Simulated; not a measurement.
## Data sheet: Zr2AlN (DFT)

Zr$_{2}$AlN:
```
CELL_PARAMETERS angstrom
      3.22326     0.00000     0.00000
     -1.61163     2.79142     0.00000
      0.00000     0.00000    14.29197
ATOMIC_POSITIONS crystal
  Zr 0.66667 0.33333 0.58822
  Zr 0.33333 0.66667 0.41178
  Zr 0.33333 0.66667 0.08822
  Zr 0.66667 0.33333 0.91178
  Al 0.66667 0.33333 0.25000
  Al 0.33333 0.66667 0.75000
  N  0.00000 0.00000 0.50000
  N  0.00000 0.00000 0.00000
```

Space group P6_3/mmc (No. 194); conventional cell a = b = 3.2233 Å, c = 14.2920 Å, α = β = 90.00°, γ = 120.00°.

Method: the unnamed program at the PBEsol level (PAW). Structure relaxed to zero pressure with the same functional. Other levels are named where they apply.

### Cell and energy

* **Volume per atom**: 16.07 Å³
* **Density**: 5.77 g/cm³
* **Formation energy from the elements (no fitted shifts)**: -1.20 eV/atom

### Electronic structure

- Electronic character = metallic (no gap)
- Density of states at the Fermi level = 0.39 states/eV per atom (mean over ±0.08 eV)
- Gap with spin–orbit coupling = none (metallic)

### Mechanics

- Bulk modulus (Birch–Murnaghan fit) = 151 GPa
- Pressure derivative B′ = 4.3
- Elastic constants (relaxed ions, GPa) = C11 = 280, C12 = 81.8, C13 = 96.2, C33 = 253, C44 = 115
- Mechanical stability = stable (all eigenvalues of C positive)
- Hill bulk and shear moduli = 151 and 101 GPa
- Young's modulus = 248 GPa
- Poisson's ratio = 0.23
- Debye temperature from the elastic constants = 546 K

### Phonons

- Highest zone-centre frequency = 530 cm^-1
- Zone-centre stability = no imaginary mode at Γ

The workflow started from a Materials Project entry (that database holds measured and hypothetical structures alike); the Crystallography Open Database copy checked does not list it. Its standing as an ambient phase is unchecked. The cell was relaxed with PBEsol under the symmetry of its start. The run is not spin-polarised. As this level gives no gap, shear constants depend on the k-mesh and smearing (Fermi–Dirac, 0.1 eV here). As this level gives no gap, phonon frequencies hold no LO–TO term and depend on the k-mesh and smearing (Fermi–Dirac, 0.1 eV here). On the denser mesh and wider smearing of the elastic run this cell carries a stress of 0.3 GPa. The references are the lowest solids computed at this level, not always the standard phases (solids in place of the gases). Scalar-relativistic: spin–orbit coupling is off unless named, which matters more the heavier the elements.

Potentials: the later of the program's two PAW sets.
